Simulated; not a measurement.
Input:

Input:
```yaml
crystal:
  lattice:
    - [2.9500000255, 0.0, 0.0]
    - [-1.4750000127, 2.5547749632, 0.0]
    - [0.0, 0.0, 4.6846]
  atoms:
    - { symbol: Ti, position: [0.3333333333, 0.6666666667, 0.75] }
    - { symbol: Ti, position: [0.6666666667, 0.3333333333, 0.25] }
kpoints:
  mp_grid: { grid: [13, 13, 7] }
basis: { xc_grid: 2 }
hamiltonian:
  xc: lda
  pseudopotentials: { kind: paw }
scf:
  occupations: { method: gaussian, width: 0.1 }
relax:
  f_tol: 0.02
  max_steps: 150
  cell: {}
output: { eigenvalues: true }
```

Output (shortened):

```
Pseudopotential: Ti, paw, valence charge 12
Functional definition: SPW92
Crystal: 2 atoms, lattice volume = 35.306 Å³
Basis set: ecut = 420 eV, 687 PW (Γ), exchange–correlation on 40×40×64 points (8 copies of the dense FFT grid, shifted against one another)
Bands: 16, of which v1, the nominal top of the filled ones, is band 12 counted from 1 (11 counted from 0)
Symmetry: 24 space group operations
Space group: P63/mmc (ITA 194), of the structure as read, at distance tolerance 3.3e-5 Å
k-points: 84 of 1183
SCF 1 converged in 6 iterations: F = -4900.504021 eV  dr2 = 5.27e-11
relax step   1: F+E_penalty+E_count = -4900.50402139 eV  Δ(F+E_penalty+E_count) = +0.000e0 eV  max|allowed force component| = 2.313e-16 eV/Å  Δτ_max = 0.0000 Å  P = -9.900 GPa  Ω = 35.306 Å³  (6 SCF iters, dr2 threshold 1.00e-7 eV, accepted)
Crystal: 2 atoms, lattice volume = 30.462 Å³
Basis set: ecut = 420 eV, 603 PW (Γ), exchange–correlation on 40×40×64 points (8 copies of the dense FFT grid, shifted against one another)
SCF 2 converged in 6 iterations: F = -4900.566317 eV  dr2 = 3.39e-11
relax step   2: F+E_penalty+E_count = -4900.56631691 eV  Δ(F+E_penalty+E_count) = -6.230e-2 eV  max|allowed force component| = 1.850e-16 eV/Å  Δτ_max = 0.0000 Å  P = +7.812 GPa  Ω = 30.462 Å³  energy of the carried Pulay correction = +1.099e-3 eV  (6 SCF …
Crystal: 2 atoms, lattice volume = 32.424 Å³
Basis set: ecut = 420 eV, 627 PW (Γ), exchange–correlation on 40×40×64 points (8 copies of the dense FFT grid, shifted against one another)
SCF 3 converged in 6 iterations: F = -4900.606341 eV  dr2 = 5.61e-12
relax step   3: F+E_penalty+E_count = -4900.60634064 eV  Δ(F+E_penalty+E_count) = -4.002e-2 eV  max|allowed force component| = 6.476e-17 eV/Å  Δτ_max = 0.0000 Å  P = -0.808 GPa  Ω = 32.424 Å³  energy of the carried Pulay correction = +6.346e-4 eV  (6 SCF …
Crystal: 2 atoms, lattice volume = 32.229 Å³
Basis set: ecut = 420 eV, 615 PW (Γ), exchange–correlation on 40×40×64 points (8 copies of the dense FFT grid, shifted against one another)
SCF 4 converged in 6 iterations: F = -4900.606911 eV  dr2 = 7.65e-14
relax step   4: F+E_penalty+E_count = -4900.60691076 eV  Δ(F+E_penalty+E_count) = -5.701e-4 eV  max|allowed force component| = 1.388e-16 eV/Å  Δτ_max = 0.0000 Å  P = -0.054 GPa  Ω = 32.229 Å³  energy of the carried Pulay correction = +6.793e-4 eV  (6 SCF …
Crystal: 2 atoms, lattice volume = 32.216 Å³
SCF 5 converged in 6 iterations: F = -4900.606916 eV  dr2 = 7.80e-16
relax step   5: F+E_penalty+E_count = -4900.60691619 eV  Δ(F+E_penalty+E_count) = -5.422e-6 eV  max|allowed force component| = 3.238e-16 eV/Å  Δτ_max = 0.0000 Å  P = +0.000 GPa  Ω = 32.216 Å³  energy of the carried Pulay correction = +6.825e-4 eV  (6 SCF …
Crystal: 2 atoms, lattice volume = 32.216 Å³
SCF 6 converged in 6 iterations: F = -4900.606559 eV  dr2 = 1.12e-15
relax step   6: F+E_penalty+E_count = -4900.60655855 eV  Δ(F+E_penalty+E_count) = +3.576e-4 eV  max|allowed force component| = 2.868e-16 eV/Å  Δτ_max = 0.0000 Å  P = -0.025 GPa  Ω = 32.216 Å³  stress off target by 2.65e-2 GPa  SCF on the basis re-selected at …
SCF converged after 6 iterations
Free energy (F): -4900.606559 eV
Harris-Foulkes:  -4900.606559 eV  (|F-HF|=0.00e0)
Internal energy: -4900.595559 eV  (E = F + TS)
E sigma→0 (E₀):  -4900.601059 eV
Entropy (-TS):   -0.011000 eV (-5.500 meV/atom)
Fermi energy:    14.299176 eV
--- Per-component energies (eV) ---
  E_band       = -285.861233
  E_kinetic    = 548.270473
  E_local      = -1550.341706  (includes V_loc(G=0)·N_el)
  E_nonlocal   = 24.456449
  E_hartree    = 640.301162
  E_xc         = -194.337383
  E_vxc        = -244.609860  (∫ρ·V_xc dr)
  E_paw        = -1998.529000  (= ΣΔE_a)
  E_vpaw       = -344.239120  (= ΣTr[D̂ρ^β])
  E_aug_tail   = 0.000206  (compensation charges beyond the density's cutoff)
  E_ewald      = -2371.067661
  E_core_change = 0.651901  (= ΣΔE_core)
  E_smearing   = -0.011000  (= −TS)
  E_closure    = 0.000000  (closes the sum)
  Σ components = -4900.606559   (vs F -4900.606559, Δ=0.00e0)
--- Forces (eV/Å), atoms counted from 1 ---
  atom   1  Ti     0.00000000     0.00000000     0.00000000
  atom   2  Ti     0.00000000     0.00000000     0.00000000
  max |Σ_I F_I| component: 1.85e-17 eV/Å
--- Stress (GPa, compression-positive) ---
       -0.026465       0.000000       0.000000
        0.000000      -0.026465       0.000000
        0.000000       0.000000      -0.023251
  P = ⅓ Tr σ = -0.0254 GPa (-0.254 kbar)
--- Band table (eV; the first three rows and the last of 84) ---
  k-point 0: bands = ["-41.8394", "-41.6464", "-18.8487", "-18.0198", "-18.0198", "-17.9247", "-17.8923", "-17.8923", "8.0168", "11.4218", "15.0746", "15.0746", "15.1865", "15.3393", "15.6253", "15.6253"]
  k-point 1: bands = ["-41.8300", "-41.6561", "-18.8049", "-18.0136", "-18.0136", "-17.9727", "-17.8986", "-17.8986", "8.2005", "11.3614", "14.9929", "14.9929", "15.0138", "15.0840", "15.5245", "15.5245"]
  k-point 2: bands = ["-41.8036", "-41.6833", "-18.6814", "-18.1058", "-17.9959", "-17.9959", "-17.9164", "-17.9164", "8.7269", "11.0660", "14.4707", "14.8133", "14.8989", "14.8989", "15.2946", "15.2946"]
  k-point 83: bands = ["-41.6286", "-41.6245", "-18.6183", "-18.6106", "-18.4013", "-18.3385", "-18.0686", "-18.0549", "12.6709", "12.7544", "13.2399", "13.3541", "14.0948", "14.2026", "15.9057", "16.2646"]
--- Relaxed structure (5 steps of the walk, 5 accepted, 1 SCFs on fresh bases) ---
  F+E_penalty+E_count = -4900.60655855 eV   max|allowed force component| = 2.868e-16 eV/Å   (the final SCF, on the basis selected at the relaxed cell)
  cell:  # Å, volume = 32.2157 Å³
    - [2.8600081066734777, -2.7986844760388007e-11, 0.0]
    - [-1.4300040533125016, 2.47683967542266, 0.0]
    - [0.0, 0.0, 4.547807790459875]
  atoms:
    - { symbol: Ti, position: [0.33333333333333326, 0.6666666666666665, 0.7499999999999999] }
    - { symbol: Ti, position: [0.6666666666666666, 0.33333333333333326, 0.24999999999999997] }
```

Cost: very roughly 15 core-seconds on shared cores.

Space group P6_3/mmc (hcp (Mg type)). Symmetry was held in the LDA relaxation. No spin polarisation was allowed.

Potentials: the later of the program's two PAW sets.

The program is a plane-wave DFT code.
